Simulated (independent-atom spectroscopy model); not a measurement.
**X-ray reflectivity of W / Si**

Calculated: specular X-ray reflectivity by Parratt recursion with Névot-Croce roughness and Henke factors; no beam divergence or background; θ is the grazing angle of incidence, not 2θ. Photon energy 8047.8 eV; layers from the top.

```
layer  density (g/cm³)  thickness (nm)  roughness of its top (nm)
    W            17.31            13.7                        0.6
   Si             2.33       substrate                       0.86
```

| θ (°) | log₁₀ R |
| --- | --- |
| 0.1 | -0.01 |
| 0.15 | -0.02 |
| 0.2 | -0.03 |
| 0.25 | -0.04 |
| 0.3 | -0.05 |
| 0.35 | -0.07 |
| 0.4 | -0.09 |
| 0.45 | -0.13 |
| 0.5 | -0.22 |
| 0.55 | -0.48 |
| 0.6 | -1.31 |
| 0.65 | -1.29 |
| 0.7 | -1.18 |
| 0.75 | -1.46 |
| 0.8 | -2.14 |
| 0.85 | -2.46 |
| 0.9 | -2.05 |
| 0.95 | -1.99 |
| 1 | -2.21 |
| 1.05 | -2.69 |
| 1.1 | -3.24 |
| 1.15 | -2.94 |
| 1.2 | -2.74 |
| 1.25 | -2.79 |
| 1.3 | -3.04 |
| 1.35 | -3.49 |
| 1.4 | -3.79 |
| 1.45 | -3.59 |
| 1.5 | -3.47 |
| 1.55 | -3.53 |
| 1.6 | -3.75 |
| 1.65 | -4.10 |
| 1.7 | -4.33 |
| 1.75 | -4.25 |
| 1.8 | -4.18 |
| 1.85 | -4.24 |
| 1.9 | -4.42 |
| 1.95 | -4.68 |
| 2 | -4.88 |
| 2.05 | -4.91 |
| 2.1 | -4.89 |
| 2.15 | -4.94 |
| 2.2 | -5.09 |
| 2.25 | -5.29 |
| 2.3 | -5.47 |
| 2.35 | -5.56 |
| 2.4 | -5.60 |
| 2.45 | -5.66 |
| 2.5 | -5.78 |
| 2.55 | -5.95 |

The reflectivity stays below one half from 0.55° on. Away from its ends the grid shows 5 minima deeper than 0.02 in log₁₀ R, and log₁₀ R is -5.9 at 2.55°.
